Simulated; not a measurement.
A decomposition energy, worked out: LaF5

Level of theory: DFT PBE, scalar-relativistic, plane waves, PAW. Settings: cutoff 420 eV, Γ-centred meshes spaced at most about 0.3 Å⁻¹, and about 0.25 Å⁻¹ or finer for metals (2π included), Gaussian smearing. No spin polarisation.

The zero of energy is the elements' standard structures at the same level (F₂ as a molecule); no fitted shifts are applied.

Temperature and zero-point effects are left out.

A trial structure of LaF5 (reached from: ErCu5 type (F-43m); relaxed: space group F-43m (No. 216), a = 6.521 Å) has a formation energy of -2.308 eV/atom. At its composition the lowest mixture among the elements and 2 reference phases computed alike (others may be missing) consists of these:

```json
{"phase": "F2 (gas)", "source": "element", "ΔE_f (eV/atom)": "0.000"}
{"phase": "LaF3 (P-3c1)", "source": "Materials Project", "ΔE_f (eV/atom)": "-4.139"}
```

Question: Write the balanced decomposition and find its energy per atom, per formula unit and per mole of formula units.

Answer: Balancing La and F gives LaF5 → F2 + LaF3. The left side holds 6 atoms, and the products take 2/6 (F2) and 4/6 (LaF3) of them. The mixture therefore lies at 2/6 × (0.000) + 4/6 × (-4.139) = -2.759 eV/atom. The reaction energy is -2.759 − (-2.308) = -0.451 eV/atom. Times 6 atoms that is -2.706 eV per LaF5, and times 96.485 it is -261 kJ per mole of LaF5. Decomposition is downhill, so the trial structure is unstable against this mixture. Entropy of the gas would favour the products further at finite temperature.
